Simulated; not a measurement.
CHF3 on a (100) slab of Si (Fd-3m (No. 227)), 6 planes, outer planes Si (top) and Si (bottom), its top face paired into buckled dimers, its bottom face closed with F, 1 a cell of 58.8 Å², relaxed and still whole (its atoms last):

```yaml
crystal:
  lattice:
    - [7.66719, 0.00000, 0.00000]
    - [0.00000, 7.66719, 0.00000]
    - [0.00000, 0.00000, 28.72010]
  atoms:
    - { symbol: Si, position: [0.40651, 0.25000, 0.33092] }
    - { symbol: Si, position: [0.40651, 0.75000, 0.33092] }
    - { symbol: Si, position: [0.09349, 0.25000, 0.33092] }
    - { symbol: Si, position: [0.09349, 0.75000, 0.33092] }
    - { symbol: Si, position: [0.50000, 0.50000, 0.37811] }
    - { symbol: Si, position: [0.50000, 0.00000, 0.37811] }
    - { symbol: Si, position: [0.00000, 0.50000, 0.37811] }
    - { symbol: Si, position: [0.00000, 0.00000, 0.37811] }
    - { symbol: Si, position: [0.74971, 0.50045, 0.42145] }
    - { symbol: Si, position: [0.74972, 0.99931, 0.42144] }
    - { symbol: Si, position: [0.25055, 0.50009, 0.42881] }
    - { symbol: Si, position: [0.25054, 0.99978, 0.42882] }
    - { symbol: Si, position: [0.75861, 0.74991, 0.46769] }
    - { symbol: Si, position: [0.75911, 0.24984, 0.46693] }
    - { symbol: Si, position: [0.24699, 0.74992, 0.47727] }
    - { symbol: Si, position: [0.24693, 0.24993, 0.47705] }
    - { symbol: Si, position: [0.98782, 0.74979, 0.52172] }
    - { symbol: Si, position: [0.98714, 0.24993, 0.52116] }
    - { symbol: Si, position: [0.51124, 0.74999, 0.51985] }
    - { symbol: Si, position: [0.51262, 0.24999, 0.51881] }
    - { symbol: Si, position: [0.93601, 0.00024, 0.56809] }
    - { symbol: Si, position: [0.93600, 0.49944, 0.56816] }
    - { symbol: Si, position: [0.64727, 0.00056, 0.54699] }
    - { symbol: Si, position: [0.64742, 0.49941, 0.54695] }
    - { symbol: F, position: [0.48505, 0.25022, 0.27871] }
    - { symbol: F, position: [0.48511, 0.74997, 0.27871] }
    - { symbol: F, position: [0.01579, 0.24992, 0.27862] }
    - { symbol: F, position: [0.01508, 0.74994, 0.27868] }
    - { symbol: F, position: [0.34827, 0.39307, 0.63282] }
    - { symbol: C, position: [0.26483, 0.25019, 0.64967] }
    - { symbol: F, position: [0.27117, 0.25537, 0.69641] }
    - { symbol: F, position: [0.35328, 0.10717, 0.63502] }
    - { symbol: H, position: [0.12936, 0.24652, 0.63699] }
```

Method: DFT PBE+D3(BJ), scalar-relativistic, plane waves, PAW. Settings: cutoff 420 eV, Γ-centred mesh 2×2×1 on the computed 33-atom cell, Gaussian smearing of 0.05 eV; no spin polarisation. The cell repeats along c with a dipole correction in the vacuum.

It binds with 0.25 eV a molecule against the clean slab and the free molecule (no zero-point or thermal terms); its shortest contact is H–Si 3.11 Å. Take first-order desorption with no barrier to adsorption, no reaction on the face and an assumed prefactor of 10^13 s⁻¹.

Task: How long does a molecule stay at 473 K?

Result: τ = ν⁻¹·exp(E/k_BT) with k_BT = 0.0408 eV: E/k_BT = 6.1, so τ ≈ 5×10^-11 s. At about one hit a site a second (10⁻⁶ mbar) the coverage is near τ × 1 s⁻¹, so a layer needs more than atmospheric pressure.

Task: Where does its peak lie in a desorption experiment heated at 1 K/s?

Result: The peak obeys E/(k_B·T_p²) = (ν/β)·exp(−E/k_BT_p). Solving gives T_p ≈ 93 K (E/k_BT_p = 31.0). An error of 0.1 eV in E moves it by about 37 K, and larger molecules have larger prefactors, which lowers it.

Task: Is this physisorption or chemisorption?

Result: The tightest contact, F–Si 3.47 Å, is 2.06 times the sum of covalent radii, and deformation and lateral interaction add up to 0.00 eV; about 0.01 e cross the plane between them. This is physisorption.

An atom lies near a switch of its D3 coefficient C6 between reference coordination numbers, so the dispersion energy changes steeply there and can make or shift the minimum.

Wall times, where recorded: PBE+D3(BJ) cell relaxation (2 atoms), 4.2 s on 2 threads; PBE+D3(BJ) single point (3 runs, 5 to 33 atoms), 2.2 to 8.7 s each on 4 threads; PBE+D3(BJ) relaxation (4 runs, 5 to 33 atoms), 15 s to 7 min each on 4 threads. They ran on various AMD EPYC and Intel Xeon processors. Launch command of the longest: `dft run input.yaml --threads 4 --pin off --max-ram 10240MiB --backend cpu --events-out ev --progress --plain --runs-dir out`. This isn't a like-for-like benchmark. The hosts were shared, and the program was a development build.
